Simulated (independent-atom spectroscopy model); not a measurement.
# Eu₂BBrN₂: ion backscattering

Material: Eu₂BBrN₂, density 5.517 g/cm³ (from a DFT-relaxed cell). Calculated for a thin film: kinematic factor at the mean atomic weight, Rutherford cross section in the laboratory frame with L'Ecuyer screening, area = atoms × cross section. Energy loss, isotope splitting and nuclear resonances are left out, resolution is ideal, and atoms about as light as the ion give no peak.

Conditions: 1.5 MeV ⁴He ions, scattering angle 160°.

```
energy (keV)  assignment  relative intensity  kinematic factor  cross section (b/sr)
         331           B                0.24            0.2209                0.0463
         479           N                 1.1            0.3194                 0.102
        1235          Br                15.5            0.8232                  2.96
        1354          Eu               100.0            0.9028                  9.55
```

Q: How do the shares of the listed intensity compare with the atomic fractions?

A: Eu: 85.6 % of the intensity, 33.3 % of the atoms; Br: 13.3 % of the intensity, 16.7 % of the atoms; N: 0.9 % of the intensity, 33.3 % of the atoms; B: 0.2 % of the intensity, 16.7 % of the atoms. The Rutherford cross section grows roughly as Z².
